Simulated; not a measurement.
## RaAl2 in the MoPt2-type structure

Level of theory: DFT, PBEsol, scalar-relativistic, no spin polarisation; plane waves to 600 eV with PAW datasets, Γ-centred 10×10×10 mesh, 0.05 eV Gaussian smearing; PAW files: the program's generated set soft_2.

```
CELL_PARAMETERS angstrom
-1.77499 2.69071 4.72057
1.77499 -2.69071 4.72057
1.77499 2.69071 -4.72057
ATOMIC_POSITIONS crystal
Ra 0.00000 0.00000 0.00000
Al 0.64871 0.64871 0.00000
Al 0.35129 0.35129 0.00000
```

The cell came from substitution into a structure type; no database entry of this phase was matched, which doesn't show that none exists.

The cell has space group Immm (read at 0.01 Å). In it the stress is -0.02, -0.02, -0.06, 0.00, 0.00, 0.00 GPa and the largest force component 0.003 eV/Å. Each change below starts from this cell, without further relaxation. Stress is in GPa, positive in compression, in the order xx, yy, zz, yz, xz, xy; energies are counted from the cell above and are free energies with the smearing's entropy, which match forces and stress in a metal.

Problem. What happens when atom 3 (Al) is moved by 0.12 Å along z?

Solution. The energy changes by 25.4 meV per cell, and the force on it along the shift is -0.440 eV/Å (−F/u = 3.67 eV/Å²). Stress: 0.31, 1.10, 0.04, 0.00, 0.00, 0.00.
```
atom  Fx (eV/Å)     Fy      Fz
 Ra1      0.000  0.000   0.250
 Al2      0.000  0.000   0.191
 Al3      0.000  0.000  -0.440
```
In a harmonic crystal the energy would rise by −½F·u = ½ × 3.67 × 0.12² eV = 26.4 meV, close to the run's value; the rest is anharmonic or numerical.

Problem. What stress follows from an engineering strain of 1 % in yz, atoms carried along?

Solution. -0.02, -0.02, -0.06, -0.08, 0.00, 0.00 GPa; the energy changes by 0.2 meV per cell.
```tsv
atom	Fx (eV/Å)	Fy	Fz
Ra1	0.000	0.000	0.000
Al2	0.000	-0.039	-0.002
Al3	0.000	0.039	0.002
```
The change of the stress over the strain gives a clamped-atom stiffness of about 8.3 GPa for this component.

No spin–orbit coupling, a notable omission for heavy elements.

Cost: 3 timed runs behind this (PBEsol single point; inputs of 3 atoms) took 9.9 to 30 s of wall time each, on 4 threads (processor not recorded). The program was a development build.
